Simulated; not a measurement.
Data:

ReO3:
```yaml
crystal:
  lattice:
    - [3.72291, 0.00000, 0.00000]
    - [0.00000, 3.72291, 0.00000]
    - [0.00000, 0.00000, 3.72291]
  atoms:
    - { symbol: Re, position: [0.00000, 0.00000, 0.00000] }
    - { symbol: O, position: [0.50000, 0.00000, 0.00000] }
    - { symbol: O, position: [0.00000, 0.50000, 0.00000] }
    - { symbol: O, position: [0.00000, 0.00000, 0.50000] }
```

This is the LDA-relaxed structure.

**Question.** All from plane-wave PAW LDA, unless another level is named. Give the Hill bulk and shear moduli.

**Answer.** 274 and 138 GPa.

**Question.** What about the elastic constants (relaxed ions, GPa)?

**Answer.** C11 = 709, C12 = 56.9, C44 = 70.5.

**Question.** What about the highest zone-centre frequency?

**Answer.** 744 cm⁻¹.

Space group Pm-3m (ReO3 type). The cell was relaxed with LDA under the symmetry of its start; of distortions, only those at the zone centre were tested. The run is not spin-polarised. With an odd number of electrons in the cell and no spin polarisation, the count alone makes it a metal. As this level gives no gap, shear constants depend on the k-mesh and smearing (Fermi–Dirac, 0.1 eV here). As this level gives no gap, phonon frequencies hold no LO–TO term and depend on the k-mesh and smearing (Fermi–Dirac, 0.1 eV here). Scalar-relativistic: spin–orbit coupling is off unless named, which matters more the heavier the elements.

Potentials: the later of the program's two PAW sets.
